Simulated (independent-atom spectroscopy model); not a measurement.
X-ray reflectivity of B₄C / SrTiO₃

Simulated: specular X-ray reflectivity by Parratt recursion with Névot-Croce roughness and Henke factors; no beam divergence or background; θ is the grazing angle of incidence, not 2θ. Photon energy 8047.8 eV; layers from the top.

```tsv
layer	density (g/cm³)	thickness (nm)	roughness of its top (nm)
B₄C	2.39	4.57	0.85
SrTiO₃	5.12	substrate	0.17
```

```
θ (°)  log₁₀ R
  0.1     0.00
 0.15    -0.01
  0.2    -0.02
 0.25    -0.03
  0.3    -0.12
 0.35    -1.06
  0.4    -1.75
 0.45    -2.36
  0.5    -2.96
 0.55    -3.35
  0.6    -3.32
 0.65    -3.19
  0.7    -3.12
 0.75    -3.10
  0.8    -3.12
 0.85    -3.16
  0.9    -3.23
 0.95    -3.32
    1    -3.42
 1.05    -3.54
  1.1    -3.68
 1.15    -3.82
  1.2    -3.98
 1.25    -4.14
  1.3    -4.30
 1.35    -4.45
  1.4    -4.57
 1.45    -4.65
  1.5    -4.69
 1.55    -4.71
  1.6    -4.73
 1.65    -4.74
  1.7    -4.76
 1.75    -4.78
  1.8    -4.82
 1.85    -4.86
  1.9    -4.91
 1.95    -4.97
    2    -5.02
 2.05    -5.08
  2.1    -5.14
 2.15    -5.20
  2.2    -5.26
 2.25    -5.31
  2.3    -5.36
 2.35    -5.41
  2.4    -5.45
 2.45    -5.49
  2.5    -5.53
 2.55    -5.57
```

The reflectivity stays below one half from 0.35° on. Away from its ends the grid shows 1 minimum deeper than 0.02 in log₁₀ R, and log₁₀ R is -5.6 at 2.55°.
